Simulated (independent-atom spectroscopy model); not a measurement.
Simulated: angle-resolved photoelectron peak ratio of a uniform film on a substrate, with effective attenuation lengths from TPP-2M inelastic mean free paths (nominal band gaps) corrected for elastic scattering by the single-scattering albedo, Dirac-Hartree-Slater cross sections, magic-angle geometry in the dipole approximation. Angles are from the surface normal. Film GaN (5.81 g/cm³) on Si (2.33 g/cm³), photon energy 1486.7 eV, peaks Ga 2p3/2 (film) and Si 2s (substrate).

Attenuation lengths: 0.727 nm for the film peak in the film, 2.06 nm for the substrate peak in the film and 2.75 nm in the substrate.

**Question.** The model is R = R∞·[1 − exp(−d/(L_f cos θ))]/exp(−d/(L_s cos θ)), with L_f and L_s the lengths of the film and substrate peaks in the film, and R∞ = 4.928 the ratio of the two bulk signals. How thick is the film?

```
emission angle (°)  film/substrate ratio
                 0                  13.7
                10                  13.9
                20                  14.8
                30                  16.4
                40                  19.5
                45                  22.1
                50                  25.8
                55                  31.7
```

**Answer.** d = 2.2 nm. At normal emission 1 − exp(−d/L_f) = 0.951 and exp(−d/L_s) = 0.343, which gives R ≈ 13.7.
